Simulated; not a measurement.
## Settings compared: YBi₂S₄Br

Run with:

```bash
dft run input.yaml --threads 1 --pin off --max-ram 2560MiB --backend cpu --events-out ev --progress --plain --runs-dir out
```

Input:

```yaml
crystal:
  lattice:
    - [4.293976, 0.0, 0.0]
    - [0.0, 4.293976, 0.0]
    - [0.0, 0.0, 10.151012]
  atoms:
    - { symbol: Br, position: [0.0, 0.0, 0.5] }
    - { symbol: "Y", position: [0.0, 0.0, 0.0] }
    - { symbol: S, position: [0.5, 0.0, 0.85] }
    - { symbol: S, position: [0.0, 0.5, 0.85] }
    - { symbol: S, position: [0.5, 0.0, 0.15] }
    - { symbol: S, position: [0.0, 0.5, 0.15] }
    - { symbol: Bi, position: [0.5, 0.5, 0.728] }
    - { symbol: Bi, position: [0.5, 0.5, 0.272] }
  symmetry: { tolerance: 0.0003 }
kpoints:
  mp_grid: { grid: [4, 4, 2], shift: [0, 0, 0] }
magnetization:
  spin_polarized: false
scf:
  occupations: { method: fermi_dirac }
hamiltonian:
  pseudopotentials: { kind: paw }
  xc: r2scan
basis:
  ecutwfc: 500
output:
  forces: true
  stress: true
  eigenvalues: true
```

Origin of the cell: a known structure type with other elements, at an estimated volume, so it need not be a known compound.

The smearing width isn't typed, so it takes its default of 0.1 eV.

Output of this run (shortened):

```
Pseudopotentials: kind: paw
Pseudopotential: Br, paw, valence charge 7, recommended cutoff 500 eV (meta_gga), Br.paw
Pseudopotential: Y, paw, valence charge 11, recommended cutoff 500 eV (meta_gga), Y.paw
Pseudopotential: S, paw, valence charge 6, recommended cutoff 500 eV (meta_gga), S.paw
Pseudopotential: Bi, paw, valence charge 15, recommended cutoff 500 eV (meta_gga), Bi.paw
Functional definition: r2SCAN
  exchange = r2scan_x(k0 = k0, k1 = k1, a1 = a1)
  correlation = r2scan_c
Crystal: 8 atoms, lattice volume = 187.167 Å³
Basis set: ecut = 500 eV, 4733 PW (Γ), exchange–correlation on 128×128×300 points (64 copies of the dense FFT grid, shifted against one another)
Bands: 44, of which v1, the nominal top of the filled ones, is band 36 counted from 1 (35 counted from 0)
[… 15 lines left out …]
Initial density: superposition of atomic densities (neutral atoms: chi_scale 0, normalization atom), corrected by the library's trained network
Functional: x = r2scan, c = r2scan; τ floored in thin density (d = 2e-4 eV/Å³)
SCF iter   1: F=—  HF=-35102.561100 eV  Δρ=5.19e-3  dr2=4.10e-2  dr2_τ=8.10e-2  defer=1
SCF iter   2: F=—  HF=-35102.761078 eV  Δρ=3.42e-3  dr2=1.77e-2  dr2_τ=4.08e-4  defer=12
SCF iter   3: F=—  HF=-35102.763398 eV  Δρ=8.42e-4  dr2=4.09e-3  dr2_τ=3.46e-4  defer=12
SCF iter   4: F=—  HF=-35102.762964 eV  Δρ=3.14e-4  dr2=3.68e-4  dr2_τ=1.30e-5  defer=12
SCF iter   5: F=—  HF=-35102.762963 eV  Δρ=7.28e-5  dr2=2.23e-5  dr2_τ=1.57e-6  defer=12
SCF iter   6: F=—  HF=-35102.762977 eV  Δρ=2.58e-5  dr2=2.49e-6  dr2_τ=4.42e-8  defer=12
SCF iter   7: F=—  HF=-35102.762977 eV  Δρ=5.76e-6  dr2=1.01e-7  dr2_τ=4.64e-9  defer=12
SCF iter   8: F=-35102.762977 eV  HF=-35102.762977 eV  Δρ=1.17e-6  dr2=3.23e-9  dr2_τ=2.04e-10
SCF 1 converged in 8 iterations: F = -35102.762977 eV  dr2 = 3.23e-9
SCF converged after 8 iterations
Free energy (F): -35102.762977 eV
Harris-Foulkes:  -35102.762977 eV  (|F-HF|=7.13e-10)
Internal energy: -35102.755105 eV  (E = F + TS)
E sigma→0 (E₀):  -35102.759041 eV
Entropy (-TS):   -0.007873 eV (-0.984 meV/atom)
Fermi energy:    8.692972 eV
--- Per-component energies (eV) ---
  E_band       = -362.945800
  E_kinetic    = 1502.642906
  E_local      = -5338.314081  (includes V_loc(G=0)·N_el)
  E_nonlocal   = 1365.047312
  E_hartree    = 1886.464640
  E_xc         = -1082.362087
  E_vxc        = -1047.148219  (∫ρ·V_xc dr)
  E_paw        = -28929.900153  (= ΣΔE_a)
  E_vpaw       = -675.225824  (= ΣTr[D̂ρ^β])
  E_aug_tail   = -0.000531  (compensation charges beyond the density's cutoff)
  E_vtau       = 57.124139  (kinetic-family band-sum trace: ∫τ·v_τ [+ j·A + Jᵃ·Aᵃ] dr)
  E_ewald      = -4507.332990
  E_core_change = 0.999880  (= ΣΔE_core)
  E_smearing   = -0.007873  (= −TS)
  Σ components = -35102.762977   (vs F -35102.762977, Δ=0.00e0)
--- Forces (eV/Å), atoms counted from 1 ---
  atom   1  Br    -0.000000     0.000000     0.000000
[… 2 lines left out …]
  atom   4  S      0.000000     0.000000     0.148430
  atom   5  S      0.000000     0.000000    -0.148430
  atom   6  S      0.000000     0.000000    -0.148430
  atom   7  Bi     0.000000     0.000000    -4.464941
  atom   8  Bi     0.000000     0.000000     4.464941
  max |Σ_I F_I| component: 0.0 eV/Å
--- Stress (GPa, compression-positive) ---
       24.510620       0.000000       0.000000
        0.000000      24.510620       0.000000
        0.000000       0.000000      16.233032
  P = ⅓ Tr σ = 21.7514 GPa (217.514 kbar)
```

The same input was run again with these changes:

1. `hamiltonian.xc` r2scan → revpbe; `hamiltonian.dispersion` default → d3bj
2. `basis.xc_grid` default → 1; `hamiltonian.hubbard` default → { sites: [{ species: "Y", l: d, u_eff: 5.0 }], double_counting: amf }
3. `basis.xc_grid` default → 2
4. `magnetization` { spin_polarized: false } → { spin_polarized: true, spin_orbit: true }; `hamiltonian.pseudopotentials` { kind: paw } → { kind: nc }; `scf.max_iter` default → 100; typed moments: none

```
 run            end  SCF iterations  P (GPa)  max force component (eV/Å)  moment (μB)  ΔE(σ→0) (meV/atom)
base      converged               8    21.75                       4.465            –                   0
   1      converged               7    18.29                       4.558            –                   –
   2      converged               9    21.69                       4.513            –                   –
   3      converged               7    21.75                       4.465            –                0.04
   4  input refused               0        –                           –            –                   –
```

Energies are compared only where functional, datasets, charge and starting cell are the same.

Caveats of the base run: no spin-orbit coupling, though heavy elements are present; the k mesh is coarse if the cell is a metal.

Run 1: forces of this functional can be a tenth off on datasets made under PBE.

Time of the base run: 8.3 s on 1 thread of Intel(R) Xeon(R) 6975P-C (Granite Rapids), with other jobs on the host, peak memory 0.85 GiB, from the program's own first density.
